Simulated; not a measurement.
Consider the following.

Na₂S (anti-fluorite)

```yaml
crystal:
  lattice:
    - [0.00000, 6.56784, 6.56784]
    - [3.28392, 0.00000, 3.28392]
    - [3.28392, 3.28392, 0.00000]
  atoms:
    - { symbol: Na, position: [0.12500, 0.25000, 0.25000] }
    - { symbol: Na, position: [0.62500, 0.25000, 0.25000] }
    - { symbol: Na, position: [0.37500, 0.75000, 0.75000] }
    - { symbol: Na, position: [0.87500, 0.75000, 0.75000] }
    - { symbol: S, position: [0.00000, 0.00000, 0.00000] }
    - { symbol: S, position: [0.50000, 0.00000, 0.00000] }
```

The atoms are displaced by Q × the pattern below (from a DFPT mode at L = (0.5, 0.0, 0.0), largest move 1; Q in Å), at fixed cell. (q is in reciprocal vectors of the primitive cell; the cell shown is doubled to hold the pattern.)

| atom | x | y | z |
|---|---|---|---|
| Na1 | -0.577 | 0.577 | 0.577 |
| Na2 | 0.577 | -0.577 | -0.577 |
| Na3 | -0.577 | 0.577 | 0.577 |
| Na4 | 0.577 | -0.577 | -0.577 |

Atoms not listed stay in place.

Method: PBE (plane waves to 420 eV, PAW, scalar-relativistic). k mesh 9×9×9 (Γ-centred), Fermi-Dirac smearing 0.05 eV. E stands for the smeared free energy. Na2S was relaxed with its symmetry unable to fall. ΔE is measured from the undisplaced structure.

The scan covers Q from -0.280 to 0.280 Å in 13 points.

Task: Is this a single well or a double well?

Result: A single well with its minimum at or next to zero displacement.

Task: Which space group does the distorted structure have?

Result: R-3m (No. 166), lowered from Fm-3m.

Task: What is the energy change at Q = 0.280 Å?

Result: 520 meV/cell.

Task: What harmonic wavenumber does the curvature at Q = 0 give?

Result: 197 cm⁻¹.

(A displaced cell: forces are minus the slopes of the energy, force constants its curvatures, and phonons follow from these.)
